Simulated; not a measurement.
## Calculated with an electronic-structure code: PbIF, vacancy hop by nudged elastic band

input.yaml:

```yaml
crystal:
  lattice:
    - [8.389446, 0.0, 0.0]
    - [0.0, 8.389446, 0.0]
    - [0.0, 0.0, 8.711372]
  atoms:
    - { symbol: Pb, position: [0.12523511, 0.12389505, 0.16415663] }
    - { symbol: Pb, position: [0.37522857, 0.37864837, 0.83648606] }
    - { symbol: I, position: [0.12300915, 0.12756735, 0.6632869] }
    - { symbol: I, position: [0.3736989, 0.372014, 0.33828894] }
    - { symbol: F, position: [0.37841619, 0.12143825, 0.00106825] }
    - { symbol: F, position: [0.125669, 0.37478253, -0.00122075] }
    - { symbol: Pb, position: [0.1258912, 0.62619295, 0.16169739] }
    - { symbol: Pb, position: [0.37654413, 0.87278201, 0.83512791] }
    - { symbol: I, position: [0.12354416, 0.62754357, 0.66142572] }
    - { symbol: I, position: [0.37573755, 0.86907458, 0.33885093] }
    - { symbol: F, position: [0.37567973, 0.62281368, 0.00068806] }
    - { symbol: F, position: [0.12054591, 0.87631804, 0.00022478] }
    - { symbol: Pb, position: [0.6258915, 0.12592673, 0.16356996] }
    - { symbol: Pb, position: [0.87609421, 0.37541375, 0.84148013] }
    - { symbol: I, position: [0.6248367, 0.13076032, 0.66515384] }
    - { symbol: F, position: [0.87364148, 0.12619555, -0.00218526] }
    - { symbol: F, position: [0.63077879, 0.37113881, -0.00121304] }
    - { symbol: Pb, position: [0.62361248, 0.62500179, 0.16377565] }
    - { symbol: Pb, position: [0.87350343, 0.87408974, 0.83803157] }
    - { symbol: I, position: [0.62502048, 0.62322004, 0.662578] }
    - { symbol: I, position: [0.87414673, 0.87290175, 0.33561898] }
    - { symbol: F, position: [0.87392596, 0.62830904, 0.00096105] }
    - { symbol: F, position: [0.62052532, 0.87686348, -7.95e-06] }
kpoints:
  mp_grid: { grid: [2, 2, 2] }
magnetization:
  spin_polarized: false
scf:
  occupations: { method: fermi_dirac, width: 0.05 }
hamiltonian:
  pseudopotentials: { kind: paw }
  xc: pbe
basis:
  ecutwfc: 420
neb:
  images: 3
  relax_end_points: true
  climbing: true
  f_tol: 0.1
  max_iterations: 40
  order_check: false
  final_atoms:
    - { symbol: Pb, position: [0.12523511, 0.12389505, 0.16415663] }
    - { symbol: Pb, position: [0.37522857, 0.37864837, 0.83648606] }
    - { symbol: I, position: [0.12300915, 0.12756735, 0.6632869] }
    - { symbol: I, position: [0.3736989, 0.372014, 0.33828894] }
    - { symbol: F, position: [0.37841619, 0.12143825, 0.00106825] }
    - { symbol: F, position: [0.125669, 0.37478253, -0.00122075] }
    - { symbol: Pb, position: [0.1258912, 0.62619295, 0.16169739] }
    - { symbol: Pb, position: [0.37654413, 0.87278201, 0.83512791] }
    - { symbol: I, position: [-0.12452586, 0.37688728, 0.3383519] }
    - { symbol: I, position: [0.37573755, 0.86907458, 0.33885093] }
    - { symbol: F, position: [0.37567973, 0.62281368, 0.00068806] }
    - { symbol: F, position: [0.12054591, 0.87631804, 0.00022478] }
    - { symbol: Pb, position: [0.6258915, 0.12592673, 0.16356996] }
    - { symbol: Pb, position: [0.87609421, 0.37541375, 0.84148013] }
    - { symbol: I, position: [0.6248367, 0.13076032, 0.66515384] }
    - { symbol: F, position: [0.87364148, 0.12619555, -0.00218526] }
    - { symbol: F, position: [0.63077879, 0.37113881, -0.00121304] }
    - { symbol: Pb, position: [0.62361248, 0.62500179, 0.16377565] }
    - { symbol: Pb, position: [0.87350343, 0.87408974, 0.83803157] }
    - { symbol: I, position: [0.62502048, 0.62322004, 0.662578] }
    - { symbol: I, position: [0.87414673, 0.87290175, 0.33561898] }
    - { symbol: F, position: [0.87392596, 0.62830904, 0.00096105] }
    - { symbol: F, position: [0.62052532, 0.87686348, -7.95e-06] }
```

Launch command:

```bash
dft run input.yaml --threads 4 --pin off --max-ram 8192MiB --backend cpu --events-out ev --progress --plain --runs-dir out
```

Origin of the cell: a database entry, scaled a little.

The cell is 2×2×1 cells of PbIF with one I taken out; atom 9 (I) hops into the empty site, 4.08 Å away before the end points are relaxed. All atoms were shaken by about 0.02 Å first.

Output (shortened):

```
Warning: neb: disabling space-group detection — the band's intermediate images generally break the endpoint symmetry, so no spatial operation reduces the k-mesh or symmetrises the density, ex […]
Pseudopotentials: kind: paw
Pseudopotential: Pb, paw, valence charge 14, recommended cutoff 420 eV (normal), Pb.paw
Pseudopotential: I, paw, valence charge 17, recommended cutoff 420 eV (normal), I.paw
Pseudopotential: F, paw, valence charge 7, recommended cutoff 420 eV (normal), F.paw
Functional definition: PBE
  exchange = pbe_x(kappa = kappa, mu = beta*pi^2/3)
  correlation = pbe_c(beta = beta)
parallel-image band execution: 3 concurrent image workers
NEB image 0
Crystal: 23 atoms, lattice volume = 613.131 Å³
Basis set: ecut = 420 eV, 11961 PW (Γ), exchange–correlation on 120×120×120 points (8 copies of the dense FFT grid, shifted against one another)
[… 9 lines left out …]
Initial density: superposition of atomic densities (neutral atoms: chi_scale 0, normalization atom), corrected by the library's trained network
Functional: x = pbe(κ = 0.804, μ = 0.219515), c = pbe(β = 0.066725)
SCF iter   1: F=—  HF=-154319.566776 eV  Δρ=2.34e-3  dr2=1.42e-1  defer=48
SCF iter   2: F=—  HF=-154319.534404 eV  Δρ=1.44e-3  dr2=2.60e-2  defer=129
SCF iter   3: F=—  HF=-154319.539182 eV  Δρ=1.14e-3  dr2=1.93e-2  defer=129
[… 5 lines left out …]
SCF iter   9: F=—  HF=-154319.536286 eV  Δρ=5.38e-6  dr2=4.21e-7  defer=129
SCF iter  10: F=—  HF=-154319.536287 eV  Δρ=3.41e-6  dr2=2.00e-7
SCF iter  11: F=-154319.536287 eV  HF=-154319.536287 eV  Δρ=1.52e-6  dr2=2.97e-8
NEB iter   1: max|band force component| = 5.170e-1 eV/Å  barrier→ = 1.0571 eV  barrier← = 1.0573 eV  Δτ_max = 0.1949 Å  (59 SCF iters)
NEB iter   2: max|band force component| = 1.615e-1 eV/Å  barrier→ = 0.8700 eV  barrier← = 0.8702 eV  CI = image 2  Δτ_max = 0.0325 Å  (31 SCF iters)
NEB iter   3: max|band force component| = 6.653e-2 eV/Å  barrier→ = 0.8379 eV  barrier← = 0.8381 eV  CI = image 2  Δτ_max = 0.0116 Å  (27 SCF iters)
NEB iter   4: max|band force component| = 7.199e-2 eV/Å  barrier→ = 0.8348 eV  barrier← = 0.8350 eV  CI = image 2  Δτ_max = 0.0000 Å  (7 SCF iters)
--- NEB band (5 images, 4 band iterations, 124 SCF iterations, 61 more in tests of the images' electronic states and relaxations of end points) ---
  forward barrier  = 0.834850 eV
  backward barrier = 0.834994 eV
  lagrangian_above_aufbau_ev (what the smearing adds, to first order; not taken off the barriers): saddle image -0.036763 eV, end points -0.032022 and -0.032364 eV
  climbing image's point = of an order that was not read
  energies are F+E_penalty+E_count in eV, relative to image 0
  image     s (Å)  Δ vs image 0  max|band force component| (eV/Å)
      0    0.0000      0.000000                                 —
      1    0.9970      0.438566                          7.049e-2
  *   2    1.9942      0.834850                          2.369e-2
      3    2.9921      0.438679                          7.199e-2
      4    3.9893     -0.000144                                 —
```

The converged band:

```csv
image,path over all atoms (Å),ΔF (eV),I x,y,z (Å)
0,0.00,0.000,1.03,5.22,5.69
1,1.00,0.439,0.53,4.72,5.03
2,1.99,0.835,0.00,4.19,4.36
3,2.99,0.439,-0.53,3.66,3.69
4,3.99,0.000,-1.03,3.16,3.03
```

Highest image (2), forces in eV/Å:

```xyz
23
Lattice="8.389 0.000 0.000 0.000 8.389 0.000 0.000 0.000 8.711" Properties=species:S:1:pos:R:3:forces:R:3 pbc="T T T" image=2
Pb    1.073    1.061    1.460    0.001   -0.006   -0.012
Pb    3.132    3.120    7.257    0.006   -0.001    0.011
I     1.074    0.885    5.731    0.003   -0.003    0.001
I     3.307    3.119    2.985    0.003   -0.003   -0.001
F     3.114    1.079    0.003   -0.008    0.008    0.000
F     1.016    3.177    0.002   -0.001    0.000    0.000
Pb    1.073    5.268    1.512   -0.005   -0.005    0.008
Pb    3.160    7.354    7.270    0.015    0.016   -0.024
I    -0.001    4.194    4.358    0.000    0.000    0.000
I     3.148    7.343    2.967    0.008    0.008   -0.009
F     3.157    5.222    0.033    0.016   -0.011    0.010
F     1.027    7.352    0.033   -0.011    0.016    0.011
Pb    5.228    1.034    1.448   -0.015   -0.016    0.022
Pb    7.314    3.119    7.204    0.005    0.005   -0.008
I     5.240    1.045    5.748   -0.008   -0.008    0.010
F     7.361    1.036   -0.028    0.011   -0.016   -0.009
F     5.230    3.166   -0.028   -0.015    0.011   -0.010
Pb    5.256    5.268    1.460   -0.006    0.001   -0.012
Pb    7.315    7.327    7.257   -0.001    0.006    0.010
I     5.080    5.269    5.731   -0.003    0.003    0.001
I     7.313    7.502    2.985   -0.003    0.003   -0.001
F     7.371    5.211    0.002    0.000   -0.001    0.000
F     5.274    7.308    0.003    0.008   -0.008    0.001
```

Barrier of this path: 0.83 eV forwards, 0.83 eV backwards, after 4 band iterations.

Caveats: no moments, though an odd count or open d shells may carry them; no spin-orbit coupling, though heavy elements are present; the k mesh is coarse if the cell is a metal; a small cell with a neutral vacancy and no spin, whose shape can make like sites unlike; the cell is held at a rescaled volume, and strain moves barriers; the hop was drawn among near neighbours and need not be the easiest path; few images and a loose tolerance, and neither the top nor the ends were tested for their order.

It ran for 5.8 min on 4 threads of Arm Neoverse V2, with other jobs on the host, peak memory 3.9 GiB, from the program's own first density.
